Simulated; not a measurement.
ZnS:
```
CELL_PARAMETERS angstrom
      3.73813     0.00000     0.00000
     -1.86906     3.23731     0.00000
      0.00000     0.00000     6.14304
ATOMIC_POSITIONS crystal
  Zn 0.33333 0.66667 0.00059
  Zn 0.66667 0.33333 0.50059
  S  0.33333 0.66667 0.37441
  S  0.66667 0.33333 0.87441
```

Relaxed with LDA. Special points in fractions of this cell's reciprocal vectors: Γ (0.000, 0.000, 0.000); M (0.500, 0.000, 0.000); K (0.333, 0.333, 0.000); A (0.000, 0.000, 0.500); L (0.500, 0.000, 0.500); H (0.333, 0.333, 0.500).

**Question.** List the band energies nearest the valence-band maximum at these points for DFT-LDA with PAW potentials.

**Answer.** In eV from the valence-band maximum; about four levels below and three above (degenerate sets whole), none deeper than 8.9 eV; points with the same levels are listed once.

| k | below | above |
|---|---|---|
| Γ | -0.99 -0.99 -0.10 0.00 0.00 | 2.19 2.99 6.09 6.09 |
| M | -3.61 -2.47 -1.91 -0.98 | 3.40 4.18 4.87 |
| K | -4.26 -2.58 -2.58 -2.32 | 3.86 5.99 5.99 |
| A | -0.52 -0.52 -0.52 -0.52 | 3.49 3.49 6.57 6.57 6.57 6.57 |
| L | -1.81 -1.81 -1.79 -1.79 | 3.32 3.32 5.00 5.00 |
| H | -3.38 -3.38 -1.51 -1.51 | 4.36 4.36 6.08 6.08 |

Space group P6_3mc (wurtzite). Symmetry was held in the LDA relaxation.

Potentials: the earlier of the program's two PAW sets. The files were generated under PBE; for other functionals the program regenerates the frozen cores, and for LDA and PBEsol the local potential too.
